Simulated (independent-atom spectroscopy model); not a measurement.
Model calculation of the refractive index n = 1 − δ + i β from Henke atomic scattering factors, independent atoms; the tables cover 30 eV to 30 keV.

The intended calculation: Mg₇Sb, density 2.628 g/cm³, photon energy 5414.7 eV.

Problem. The run returned δ = 1.711e-06 and β = 1.723e-07. What was wrong with the input?

Solution. The density was typed ten times too small, and δ and β scale with it. The sound input gives δ = 1.711e-05 and β = 1.723e-06. The typed input was:

```yaml
formula: Mg7Sb
density: 0.2628   # g/cm3
photon_energy: 5414.7   # eV
```
